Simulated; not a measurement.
**How far is this Au2S from the hull?**

Level of theory: DFT PBE, scalar-relativistic, plane waves, PAW. All cells share a 420 eV cutoff and Γ-centred k meshes spaced about 0.3 Å⁻¹ or finer (0.25 for metals, 2π included). No spin polarisation.

Energies over the elements count from the elements' standard structures at the same level, with no fitted energy shifts.

All energies are static (0 K, no zero-point motion). Spin–orbit coupling, which can matter for Au, is left out. The reference form of S is held partly by dispersion forces, which this level lacks.

The competitors are the elements and 1 reference phase of this chemical system (from databases or known types: Au2S), relaxed at the same level; other known phases may be missing.

The candidate was reached from: random cell.

```cif
data_structure
_symmetry_space_group_name_H-M 'Fd-3m:1'
_symmetry_Int_Tables_number 227
_cell_length_a 10.6145
_cell_length_b 10.6145
_cell_length_c 10.6145
_cell_angle_alpha 90.000
_cell_angle_beta 90.000
_cell_angle_gamma 90.000
_cell_volume 1195.92
loop_
_atom_site_label
_atom_site_type_symbol
_atom_site_symmetry_multiplicity
_atom_site_Wyckoff_symbol
_atom_site_fract_x
_atom_site_fract_y
_atom_site_fract_z
_atom_site_occupancy
S1 S 8 b 0.00000 0.00000 0.50000 1
Au1 Au 16 d 0.12500 0.62500 0.12500 1
```

Q: Is it stable, and against what?

A: Not the lowest form: another structure of the same formula lies lower. Its formation energy is -0.051 eV/atom. The lowest competing phase at this composition is this:

```tsv
phase	space group	source	share of atoms	ΔE_f (eV/atom)
Au2S	Pn-3m (No. 224)	Materials Project	1.0000	-0.095
```

The candidate lies 44 meV/atom above this phase. The candidate matches no cell in the subsets of the Crystallography Open Database and the Materials Project at hand. That margin is within the range where metastable phases are often made. Phonons aren't part of this comparison. It has the anti-beta-cristobalite type.
